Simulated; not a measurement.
Input file for the program:

Input:
```yaml
crystal:
  lattice:
    - [1.2278830583, 0.7089186142, 3.5427542493]
    - [-1.2278830583, 0.7089186142, 3.5427542493]
    - [0.0, -1.4178372285, 3.5427542493]
  atoms:
    - { symbol: C, position: [0.166665175, 0.166665175, 0.166665175] }
    - { symbol: C, position: [0.833334825, 0.833334825, 0.833334825] }
kpoints:
  mp_grid: { grid: [19, 19, 19] }
  band_path:
    path:
      - [[0.0, 0.0, 0.0], [0.5, 0.5, 0.5], [0.8066389775, 0.1933610225, 0.5]]  # Γ-T-H_2
      - [[0.5, -0.1933610225, 0.1933610225], [0.5, 0.0, 0.0], [0.0, 0.0, 0.0], [0.3466805113, -0.3466805113, 0.0]]  # H_0-L-Γ-S_0
      - [[0.6533194887, 0.0, 0.3466805113], [0.5, 0.0, 0.5], [0.0, 0.0, 0.0]]  # S_2-F-Γ
    npoints: 16
hamiltonian:
  xc: r2scan
  pseudopotentials: { kind: paw }
scf:
  n_extra_bands: 8
  convergence: { dr2_threshold: 0.0000000001 }
  occupations: { method: gaussian, width: 0.05 }
checkpoint: { write: metal.run }
output:
  forces: true
  stress: true
  eigenvalues: true
  cutoff_correction: 700 eV
  dos:
    e_range: [-15.0, 12.0]
    de: 0.05
    nscf_kmesh: { grid: [29, 29, 29] }
    projected: { site_lists: { cell: [C] } }
```

Output (shortened):

```
basis.fft_grid_basis auto: the FFT boxes are laid along the combinations [[1, 0, -1], [0, 1, -1], [0, 0, 1]] of the cell's own vectors, 2.456, 2.456 and 3.816 …
Pseudopotential: C, paw, valence charge 4
Functional definition: r2SCAN
Crystal: 2 atoms, lattice volume = 18.503 Å³
Basis set: ecut = 500 eV, 481 PW (Γ), FFT grids on a1−a3, a2−a3, a3, exchange–correlation on 72×72×120 points (64 copies of the dense FFT grid, shifted against one another)
Bands: 12, of which v1, the nominal top of the filled ones, is band 4 counted from 1 (3 counted from 0)
Symmetry: 12 space group operations
Space group: R-3m (ITA 166), of the structure as read, at distance tolerance 2.6e-5 Å
k-points: 670 of 6859
SCF iter   1: F=—  HF=-503.298906 eV  |F-HF|=—  |Δ(HF+E_count)|=         —  Δρ=7.30e-3  dr2=2.73e-3  dr2_τ=4.12e-1  ethr=1.77e-3  ⟨swp⟩=5.8  Hψ=46198  notcnv=0  defer=850
preconditioner: auto → none
SCF iter   2: F=—  HF=-503.337097 eV  |F-HF|=—  |Δ(HF+E_count)|=   3.82e-2  Δρ=4.72e-3  dr2=1.18e-3  dr2_τ=6.42e-5  ethr=3.41e-5  ⟨swp⟩=2.0  Hψ=19450  notcnv=0  defer=1990
SCF iter   3: F=—  HF=-503.337228 eV  |F-HF|=—  |Δ(HF+E_count)|=   1.30e-4  Δρ=2.23e-3  dr2=3.45e-4  dr2_τ=2.48e-5  ethr=1.47e-5  ⟨swp⟩=2.9  Hψ=9716  notcnv=0  defer=1990
SCF iter   4: F=—  HF=-503.337205 eV  |F-HF|=—  |Δ(HF+E_count)|=   2.29e-5  Δρ=9.18e-4  dr2=5.71e-5  dr2_τ=1.74e-6  ethr=4.31e-6  ⟨swp⟩=1.0  Hψ=6050  notcnv=0  defer=1990
SCF iter   5: F=—  HF=-503.337202 eV  |F-HF|=—  |Δ(HF+E_count)|=   2.54e-6  Δρ=2.01e-4  dr2=2.84e-6  dr2_τ=9.25e-8  ethr=7.14e-7  ⟨swp⟩=1.1  Hψ=6294  notcnv=0  defer=1990
SCF iter   6: F=—  HF=-503.337202 eV  |F-HF|=—  |Δ(HF+E_count)|=   2.91e-7  Δρ=3.22e-5  dr2=6.76e-8  dr2_τ=3.13e-9  ethr=3.55e-8  ⟨swp⟩=2.0  Hψ=8453  notcnv=0  defer=1990
SCF iter   7: F=—  HF=-503.337202 eV  |F-HF|=—  |Δ(HF+E_count)|=   6.38e-8  Δρ=6.02e-6  dr2=2.57e-9  dr2_τ=2.03e-10  ethr=8.45e-10  ⟨swp⟩=1.6  Hψ=7263  notcnv=0  defer=1990
SCF iter   8: F=-503.337202 eV  HF=-503.337202 eV  |F-HF|=4.55e-13  |Δ(HF+E_count)|=  5.76e-11  Δρ=7.75e-7  dr2=4.17e-11  dr2_τ=3.57e-12  ethr=1.25e-12  ⟨swp⟩=7.5  Hψ=39655  notcnv=0
SCF 1 converged in 8 iterations: F = -503.337202 eV  dr2 = 4.17e-11
NSCF: frozen V_eff on 115 k-points
NSCF: frozen V_eff on 2255 k-points
SCF converged after 8 iterations
Free energy (F): -503.337202 eV
Harris-Foulkes:  -503.337202 eV  (|F-HF|=4.55e-13)
Internal energy: -503.337202 eV  (E = F + TS)
E sigma→0 (E₀):  -503.337202 eV
Estimated correction to a cutoff of 700 eV: -0.004824 eV
Fermi energy:    6.484590 eV
--- Per-component energies (eV) ---
  E_band       = -26.675703
  E_kinetic    = 181.738160
  E_local      = -334.805145  (includes V_loc(G=0)·N_el)
  E_nonlocal   = 53.901888
  E_hartree    = 104.738947
  E_xc         = -94.429617
  E_vxc        = -130.810039  (∫ρ·V_xc dr)
  E_paw        = -201.758439  (= ΣΔE_a)
  E_vpaw       = -13.508248  (= ΣTr[D̂ρ^β])
  E_aug_tail   = 0.000011  (compensation charges beyond the density's cutoff)
  E_vtau       = 7.329834  (kinetic-family band-sum trace: ∫τ·v_τ [+ j·A + Jᵃ·Aᵃ] dr)
  E_ewald      = -212.673458
  E_core_change = -0.049547  (= ΣΔE_core)
  E_smearing   =  0.000000  (= −TS)
  E_closure    =  0.000000  (closes the sum)
  Σ components = -503.337202   (vs F -503.337202, Δ=0.00e0)
  [band-id]    e_kinetic+e_local+e_nonlocal+2·e_hartree+e_vxc+e_vpaw+e_augmentation_tail+e_vtau = -26.675646   (vs E_band -26.675703, Δ=5.75e-5)
--- Forces (eV/Å), atoms counted from 1 ---
  atom   1  C      0.00000000     0.00000000    -0.00074264
  atom   2  C      0.00000000     0.00000000     0.00074264
  max |Σ_I F_I| component: 0.00e0 eV/Å
--- Stress (GPa, compression-positive) ---
        0.035079       0.000000       0.000000
        0.000000       0.035079       0.000000
        0.000000       0.000000      -0.026468
  P = ⅓ Tr σ = 0.0146 GPa (0.146 kbar)
--- Band table (eV; the first three rows and the last of 670) ---
  k-point 0: bands = ["-14.5092", "-0.8902", "3.2045", "3.2045", "10.3920", "15.2202", "15.2202", "18.8781", "19.7248", "30.4332", "31.4048", "35.1779"]
  k-point 1: bands = ["-14.4387", "-0.8146", "2.9155", "3.0544", "10.4899", "15.2660", "15.5224", "18.6141", "19.8546", "30.6619", "31.1581", "34.3940"]
  k-point 2: bands = ["-14.2275", "-0.5887", "2.1165", "2.6511", "10.7835", "15.3316", "16.3788", "17.8683", "20.2683", "30.2524", "31.3039", "33.0493"]
  k-point 669: bands = ["-14.2487", "-2.3226", "2.9036", "3.0431", "15.2229", "15.4895", "16.2543", "18.7765", "19.7113", "22.9989", "30.2910", "35.7454"]
```

Cost: roughly 50 core-seconds on shared cores.

The start of the workflow was typed in or built on a structure type; the Crystallography Open Database files this formula in space group No. 166, but the cells were not matched. It is not the phase usual at ambient conditions (space group No. 194, 227). The r²SCAN relaxation kept the symmetry of its start; whether a distortion lowers the energy is not shown.

Potentials: the later of the program's two PAW sets.

The program is a plane-wave DFT code.
